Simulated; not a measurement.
GaMo3N (anti-perovskite, Pm-3m) at seven volumes, DFT-PBE with PAW potentials, scaled uniformly. One row is withheld.

```json
[
 {"V (Å³/atom)": "12.571", "P (GPa)": "28.27"},
 {"V (Å³/atom)": "12.985", "P (GPa)": "17.26"},
 {"V (Å³/atom)": "13.399", "P (GPa)": "7.92"},
 {"V (Å³/atom)": "13.814", "P (GPa)": "0.00"},
 {"V (Å³/atom)": "14.228", "P (GPa)": "-6.72"},
 {"V (Å³/atom)": "14.643", "P (GPa)": "?"},
 {"V (Å³/atom)": "15.057", "P (GPa)": "-17.22"}
]
```

Task: Fit the shown pressures and predict the withheld one.

Result: Third-order Birch–Murnaghan: P = (3/2)B₀(x^(7/2) − x^(5/2))[1 + (3/4)(B′ − 4)(x − 1)] with x = (V₀/V)^(2/3). Least squares on the six rows gives V₀ = 13.814 Å³/atom, B₀ = 242.5 GPa, B′ = 4.50. At V = 14.643, x = 0.9619 and P = -12.40 GPa. The run itself gave -12.41 GPa.

The start of the workflow was typed in or built on a structure type; neither database checked (COD, Materials Project) lists it. Its standing as an ambient phase is unchecked. Symmetry was held in the PBE relaxation; its stability against distortions is not shown here. The workflow began spin-polarised and lost its moments. The volume moved by 15 % from the start of the relaxation.

Potentials: the earlier of the program's two PAW sets.
